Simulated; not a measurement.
# What DFT gives for ThTe2I2

```xyz
10
Lattice="7.5743 0.0000 0.0000 3.7871 -7.1045 0.0000 2.7782 0.0000 -7.1368" Properties=species:S:1:pos:R:3 pbc="T T T"
Te    2.8367    0.0000   -4.6739
Te    7.5158    0.0000   -2.4629
Th    3.7871   -5.0939    0.0000
Th    7.5743   -2.0106    0.0000
Te    5.2986    0.0000   -0.8921
Te    5.0539    0.0000   -6.2447
I     6.2291   -4.1533   -1.8192
I    11.6977   -4.1533   -5.3177
I     7.9106   -2.9512   -5.3177
I     2.4419   -2.9512   -1.8192
```

Method: r2SCAN, no spin polarisation; PAW, plane waves to 500 eV, 4×4×4 Γ-centred mesh, fermi-dirac occupations (width 0.1 eV), atoms fixed.

Forces: The largest is on Te5 (and as large on other atoms): 0.37 eV/Å, components (-0.37, 0.00, -0.01). It makes 144° with the line to a nearest neighbour, Te2 at 2.72 Å, pointing away from it.
Band edges: Within 0.7 eV of the edges, the states project mainly on Te p (69 %) below the gap and on Te p (64 %) and Th d (16 %) above it.
Electronic structure: The gap is 1.00 eV, indirect (the least direct gap found is 1.06 eV). A semilocal functional usually gives too small a gap.
Contacts: Te–Te at 2.72 Å: least valence density 0.46 e/Å³ and ELF 0.59 there. Th–I at 3.12 Å: least valence density 0.30 e/Å³ and ELF 0.33 there. Th–Te at 3.17 Å: least valence density 0.29 e/Å³ and ELF 0.43 there. Both are smooth PAW fields, read partly inside the augmentation spheres.
Charges: Bader charges in e: Th +2.05, Te -0.44, I -0.58. In the mean Th gives up most and I takes most.
Formation energy: -1.18 eV an atom against the elements' usual phases (free molecules for gases, crystals otherwise, with no correction for O₂ or N₂), so it is bound against them; other compounds may still compete. Relaxing would lower it.
Stress: The pressure is 2.7 GPa (compression positive), so with the atoms held at these fractions the cell would first expand.

Origin: a database entry at a rescaled volume. Caveats: no spin-orbit coupling, which can shift this gap by tenths of an eV.

The run behind this (10 atoms in its input) took 5.2 min (wall time) on one thread (processor not recorded). The program was a development build.
